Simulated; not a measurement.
# Zone-centre modes in NaLiZnS₂

The calculation used an electronic-structure code, DFT PBE, scalar-relativistic, plane waves, PAW. Settings: plane waves to 420 eV, k-mesh 8×4×4 (Γ-centred), Gaussian smearing 0.05 eV. No spin polarisation.

The starting cell (relaxed at this level; it needn't be the usual structure):

```xyz
10
Lattice="-3.9750 0.0000 0.0000 0.0000 0.0000 -6.8444 0.0000 -6.8848 0.0000" Properties=species:S:1:pos:R:3 pbc="T T T"
Na    0.0000    0.0000   -6.6640
Na   -1.9875   -3.4424   -6.6640
Li   -1.9875   -1.1475   -4.4034
Li    0.0000   -4.5899   -4.4034
Zn    0.0000   -2.2949   -2.6581
Zn   -1.9875   -5.7374   -2.6581
S    -1.9875   -1.1475   -1.8245
S     0.0000   -4.5899   -1.8245
S     0.0000   -2.2949   -4.9833
S    -1.9875   -5.7374   -4.9833
```

Harmonic modes by finite displacements of 0.02 Å, without the LO–TO term. The cell doubles the primitive one, so its zone centre also holds the primitive cell's point q = (0, 1/2, 0).

Task: At this geometry, is the structure stable against these modes?

Result: Yes: no mode is imaginary beyond 10 cm⁻¹, and only the three translations lie near zero.

Task: List the wavenumbers in cm⁻¹.

Result: 0, 0, 0, 79, 101, 101, 103, 120, 127, 144, 162, 162, 170, 171, 172, 200, 200, 202, 217, 221, 236, 262, 280, 281, 326, 341, 411, 416, 416, 435.

Cost: 1 run of about 17 core-minutes, on Arm Neoverse V1 (shared hosts).